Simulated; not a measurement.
A scan (energy against volume; even scaling of the relaxed cell, symmetry kept) gave these values. Calculation: PBE (plane waves to 420 eV, PAW, scalar-relativistic).

The bulk modulus B₀ (third-order Birch-Murnaghan fit) is 149 GPa and the pressure derivative B₀′ (fit) is 4.1. The equilibrium volume of the fit is 9.62 Å³/atom.

Question: Of these crystals, all scanned alike, which one is it?
A. CsSnBr₃ (cubic perovskite)
B. Cs₂SnI₆ (K2PtCl6 type, space group Fm-3m)
C. MgO (rock salt)
D. SrO (rock salt)

Answer: C, MgO (rock salt). The others have, for the bulk modulus: Cs2SnI6 7.0 GPa, SrO 84.5 GPa, CsSnBr3 19.2 GPa

All were relaxed with their symmetry unable to fall. CsSnBr3 was held in the cubic perovskite structure, a real phase that gives way to less symmetric ones on cooling. Spin-orbit coupling is left out. The relaxation of MgO began in P3_121 and ended in rock salt (Fm-3m). The relaxed volume of Cs2SnI6 is well above the measured one; the method has no dispersion term.

(Under strain, the slope of the energy per volume gives the stress and its curvature an elastic modulus.)
